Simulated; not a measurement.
Ti$_{2}$N, first-principles data

Ti$_{2}$N:
```cif
data_N2Ti4
_chemical_formula_sum 'Ti4 N2'
_space_group_name_H-M_alt 'P 1'
_space_group_IT_number 1
_cell_length_a 4.86142
_cell_length_b 4.86142
_cell_length_c 2.97954
_cell_angle_alpha 90.000
_cell_angle_beta 90.000
_cell_angle_gamma 90.000
loop_
_space_group_symop_operation_xyz
  'x, y, z'
loop_
_atom_site_label
_atom_site_type_symbol
_atom_site_fract_x
_atom_site_fract_y
_atom_site_fract_z
_atom_site_occupancy
Ti1 Ti 0.79713 0.20287 0.50000 1
Ti2 Ti 0.20287 0.79713 0.50000 1
Ti3 Ti 0.29713 0.29713 0.00000 1
Ti4 Ti 0.70287 0.70287 0.00000 1
N1 N 0.50000 0.50000 0.50000 1
N2 N 0.00000 0.00000 0.00000 1
```

Space group P4_2/mnm (No. 136), anti-rutile; conventional cell a = 4.861 Å, b = 4.861 Å, c = 2.980 Å, α = 90.00°, β = 90.00°, γ = 90.00°.

Method: DFT-LDA with PAW potentials. Geometry: relaxed at this level of theory. Other levels are named where they apply.

Cell and energy:

```json
{
  "volume_per_atom": "11.74 Å³",
  "density": "5.18 g/cm³",
  "Formation energy from the elements (no fitted shifts)": "-1.59 eV/atom"
}
```

Electronic structure:

```json
{
 "electronic_character": "metallic (no gap)",
 "Density of states at the Fermi level": "0.48 states/eV per atom (mean over ±0.08 eV)"
}
```

Mechanics:

```json
{
 "Bulk modulus (Birch–Murnaghan fit)": "232 GPa",
 "Pressure derivative B′": "4.3"
}
```

Phonons:

```json
{
  "highest_zone_centre_frequency": "674 cm⁻¹",
  "zone_centre_stability": "no imaginary mode at Γ"
}
```

The workflow started from a Materials Project entry (that database holds measured and hypothetical structures alike); the Crystallography Open Database files this formula in space group No. 136, but the cells were not matched. Its standing as an ambient phase is unchecked. Symmetry was held in the LDA relaxation. No spin polarisation was allowed. As this level gives no gap, phonon frequencies hold no LO–TO term and depend on the k-mesh and smearing (Fermi–Dirac, 0.1 eV here). The references are the lowest solids computed at this level, not always the standard phases (solids in place of the gases).

Potentials: the later of the program's two PAW sets.
